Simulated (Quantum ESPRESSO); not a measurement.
```yaml
crystal:
  lattice:
    - [0.00000, 4.25032, 4.25032]
    - [4.25032, 0.00000, 4.25032]
    - [4.25032, 4.25032, 0.00000]
  atoms:
    - { symbol: Ba, position: [0.75000, 0.75000, 0.75000] }
    - { symbol: Ba, position: [0.25000, 0.25000, 0.25000] }
    - { symbol: Ca, position: [0.00000, 0.00000, 0.00000] }
    - { symbol: Mo, position: [0.50000, 0.50000, 0.50000] }
    - { symbol: O, position: [0.72976, 0.72976, 0.27024] }
    - { symbol: O, position: [0.27024, 0.27024, 0.72976] }
    - { symbol: O, position: [0.27024, 0.72976, 0.72976] }
    - { symbol: O, position: [0.72976, 0.27024, 0.27024] }
    - { symbol: O, position: [0.72976, 0.27024, 0.72976] }
    - { symbol: O, position: [0.27024, 0.72976, 0.27024] }
```
Geometry: a computed entry of the Materials Project; it was not checked against measured cells. It is Ba2CaMoO6 in Fm-3m; whether this form has been observed was not checked. Stability against distortions was not tested. Forces on the atoms reach 0.46 eV/Å at this level. The run has no spin polarisation.

With PBE (a modified build of Quantum ESPRESSO; gradients by PAW reconstruction on its ground state; JTH PAW datasets, 22.5 Ha):

```csv
quantity,PBE
Vzz O (a.u.),-0.034
```

Cores are frozen. Against all-electron runs on small test molecules, this scheme's |Vzz| missed by −2 to +6 % on O. The structure is static (0 K, no zero-point motion).

Problem. What does the LDA, on its own JTH datasets and the same geometry, give?

Solution. 
```json
[
 {"quantity": "Vzz O (a.u.)", "LDA": "-0.059", "LDA − PBE": "-0.026"}
]
```
